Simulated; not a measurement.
TiO$_{2}$:
```cif
data_O8Ti4
_chemical_formula_sum 'Ti4 O8'
_space_group_name_H-M_alt 'I41/amd :1'
_space_group_IT_number 141
_space_group_name_Hall 'I 4bw 2bw -1bw'
_cell_length_a 3.76895
_cell_length_b 3.76895
_cell_length_c 9.56059
_cell_angle_alpha 90.000
_cell_angle_beta 90.000
_cell_angle_gamma 90.000
loop_
_atom_site_label
_atom_site_type_symbol
_atom_site_symmetry_multiplicity
_atom_site_Wyckoff_symbol
_atom_site_fract_x
_atom_site_fract_y
_atom_site_fract_z
_atom_site_occupancy
Ti1 Ti 4 a 0.00000 0.00000 0.00000 1
O1 O 8 e 0.00000 0.00000 0.20739 1
```
(The calculation used a cell of 6 atoms; values per cell refer to that cell.)

Relaxed at zero pressure with plane-wave PAW PBEsol.

Problem. The volume is raised by 6 % and shape and atoms relax at that volume. What pressure results, and how do the axes share the change?

Solution. -9.8 GPa; a 1.1 %, b 1.1 %, c 3.7 %; the energy rises by 22 meV/atom.

Problem. The gap sampled on the k-mesh is 2.13 eV before. And after?

Solution. 2.15 eV.

Problem. Give the new structure.

Solution. 
Space group I4₁/amd, origin choice 1 (No. 141); a = b = 3.8110 Å, c = 9.9116 Å, α = β = γ = 90.00°

```csv
atom,site,symmetry,x,y,z
Ti,4a,-4m2,0.0000,0.0000,0.0000
O,8e,2mm.,0.0000,0.0000,0.2033
```

The phase is kept; no other phase was compared at this pressure.

Space group I4_1/amd (anatase). The PBEsol relaxation kept the symmetry of its start. No spin polarisation was allowed.

Potentials: the earlier of the program's two PAW sets. The files were generated under PBE; for other functionals the program regenerates the frozen cores, and for LDA and PBEsol the local potential too.
